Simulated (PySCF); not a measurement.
C6H6 (SMILES C=C1C=CC=C1): properties at several levels of theory

| quantity | value | level | conditions |
|---|---|---|---|
| dipole moment | 0.51 D | HF/def2-TZVP, PySCF | [1] |
| dipole moment | 0.59 D | PBE/def2-TZVP, PySCF | [1] |
| highest occupied level | -8.39 eV | HF/def2-TZVP, PySCF | [1] |
| highest occupied level | -5.34 eV | PBE/def2-TZVP, PySCF | [1] |
| mean static polarisability | 70.8 bohr³ | HF/def2-TZVP, PySCF | [1] |
| mean static polarisability | 70.8 bohr³ | PBE/def2-TZVP, PySCF | [1] |
| orbital gap | 10.07 eV | HF/def2-TZVP, PySCF | [1] |
| orbital gap | 2.51 eV | PBE/def2-TZVP, PySCF | [1] |

[1] gas phase, geometry PBE0-D3(BJ)/def2-SVP.

Read each number with its level of theory.
